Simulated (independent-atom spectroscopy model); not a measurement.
# X-ray reflectivity of Nb₂O₅ / Si

Simulated: specular X-ray reflectivity by Parratt recursion with Névot-Croce roughness and Henke factors; no beam divergence or background; θ is the grazing angle of incidence, not 2θ. Photon energy 8047.8 eV; layers from the top.

```tsv
layer	density (g/cm³)	thickness (nm)	roughness of its top (nm)
Nb₂O₅	4.39	3.77	0.19
Si	2.33	substrate	0.57
```

(θ (°), log₁₀ R): (0.100, -0.01), (0.150, -0.02), (0.200, -0.05), (0.250, -0.60), (0.300, -0.97), (0.350, -1.21), (0.400, -1.41), (0.450, -1.59), (0.500, -1.76), (0.550, -1.92), (0.600, -2.07), (0.650, -2.23), (0.700, -2.39), (0.750, -2.54), (0.800, -2.71), (0.850, -2.88), (0.900, -3.05), (0.950, -3.23), (1.000, -3.40), (1.050, -3.58), (1.100, -3.74), (1.150, -3.87), (1.200, -3.97), (1.250, -4.02), (1.300, -4.05), (1.350, -4.06), (1.400, -4.06), (1.450, -4.07), (1.500, -4.08), (1.550, -4.10), (1.600, -4.13), (1.650, -4.17), (1.700, -4.21), (1.750, -4.26), (1.800, -4.33), (1.850, -4.39), (1.900, -4.46), (1.950, -4.54), (2.000, -4.62), (2.050, -4.70), (2.100, -4.77), (2.150, -4.85), (2.200, -4.91), (2.250, -4.98), (2.300, -5.03), (2.350, -5.07), (2.400, -5.11), (2.450, -5.14), (2.500, -5.17), (2.550, -5.20), (2.600, -5.23), (2.650, -5.25), (2.700, -5.28), (2.750, -5.32), (2.800, -5.35), (2.850, -5.39), (2.900, -5.43), (2.950, -5.47), (3.000, -5.51), (3.050, -5.55)

The reflectivity stays below one half from 0.25° on. Away from its ends the grid shows no minima deeper than 0.02 in log₁₀ R, and log₁₀ R is -5.6 at 3.05°.
